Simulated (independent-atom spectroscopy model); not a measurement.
Calculated thin-foil intensities (RBEB ionisation, xraylib yields and rates) for an ideal detector. Only a fixed set of main lines is modelled (Kα, Kβ; from Sc Lℓ, Lη, Lα, Lβ1-4,6,15, Lγ1-3; from Gd Mα and Mβ, which are rough), and Siegbahn partners within 80 eV are merged at their weighted mean. Lines under 0.5 % are left out. Conditions: 60 keV beam, spectrum up to 20 keV.

Q: Every element of the compound shows at least one peak. Which elements are present, and in what ratio?

```
energy (keV)  relative intensity
       0.678                 8.8
       0.693                 2.3
       0.776               100.0
       0.791                28.6
       0.866                 5.5
       1.405                51.0
       1.449                17.4
       3.045                 1.9
       3.272                0.62
       3.443                50.8
       3.663                21.3
       3.734                 8.8
       3.905                 6.0
       4.132                 2.6
       4.376                 1.7
       6.151                 1.4
       6.925                91.7
       6.944                32.2
       7.649                12.4
       7.745                 2.6
       7.811                13.7
       7.939                 3.5
       8.189                 5.5
       9.088                 2.4
       9.412                 1.5
```

In this model the signal per atom, relative to the largest, is 0.736 for the peak at 0.776, 1.00 for the peak at 1.405, 0.748 for the peak at 3.443.

A: Er₃Co₈Sn₄. Assignments: 0.678 Co Lℓ, 0.693 Co Lη, 0.776 Co Lα1,2, 0.791 Co Lβ1, 0.866 Co Lβ3,4, 1.405 Er Mα1,2, 1.449 Er Mβ, 3.045 Sn Lℓ, 3.272 Sn Lη, 3.443 Sn Lα1,2, 3.663 Sn Lβ1, 3.734 Sn Lβ3,4, 3.905 Sn Lβ2,15, 4.132 Sn Lγ1, 4.376 Sn Lγ2,3, 6.151 Er Lℓ, 6.925 Co Kα1,2, 6.944 Er Lα1,2, 7.649 Co Kβ1,3, 7.745 Er Lβ4, 7.811 Er Lβ1, 7.939 Er Lβ3, 8.189 Er Lβ2,15, 9.088 Er Lγ1, 9.412 Er Lγ2,3. Intensity over signal per atom gives Co 100.0/0.736 ≈ 140, Er 51.0/1.00 ≈ 51, Sn 50.8/0.748 ≈ 68, in the ratio 8 : 3 : 4.
